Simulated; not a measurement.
One stationary structure of TiB2. Method: r2SCAN (plane waves to 500 eV, PAW, scalar-relativistic).

```cif
data_B2Ti
_chemical_formula_sum 'B2 Ti1'
_space_group_name_H-M_alt 'P 1'
_space_group_IT_number 1
_cell_length_a 3.02475
_cell_length_b 3.02475
_cell_length_c 3.22272
_cell_angle_alpha 90.000
_cell_angle_beta 90.000
_cell_angle_gamma 120.000
loop_
_space_group_symop_operation_xyz
  'x, y, z'
loop_
_atom_site_label
_atom_site_type_symbol
_atom_site_fract_x
_atom_site_fract_y
_atom_site_fract_z
_atom_site_occupancy
B1 B 0.33333 0.66667 0.00000 1
B2 B 0.66667 0.33333 0.00000 1
Ti1 Ti 0.00000 0.00000 0.50000 1
```

### Question
Determine the symmetry and give the standard cell with its independent sites.

### Answer
Space group P6/mmm (No. 191); a = 3.025 Å, b = 3.025 Å, c = 3.223 Å, α = 90.00°, β = 90.00°, γ = 120.00°

```json
[
 {"atom": "B", "site": "2c", "symmetry": "-6m2", "x": "0.3333", "y": "0.6667", "z": "0.0000"},
 {"atom": "Ti", "site": "1b", "symmetry": "6/mmm", "x": "0.0000", "y": "0.0000", "z": "0.5000"}
]
```

This is the AFLOW prototype AB2_hP3_191_a_d (C32, as in AlB2).

### Question
Give the shortest distances between elements (the closest pairs, up to four, under 3.6 Å).

### Answer
B–B 1.75 Å; B–Ti 2.38 Å; Ti–Ti 3.02 Å.

| Item | Result |
|---|---|
| Volume per atom | 8.51 Å³ |
| Band gap | no gap (metallic) |
| Density of states at the Fermi level | about 0.11 states/eV/atom (0.05 eV Fermi–Dirac broadening, 18×18×14 k-mesh) |

No spin polarisation in the result.

The run could not lose the symmetry of its start; a randomly shaken copy of 6 atoms returns to this structure.

The first start was generated by a random draw of sites in a space group. A measured structure of TiB2 has the same space group, P6/mmm (No. 191); the sites were not compared with it.
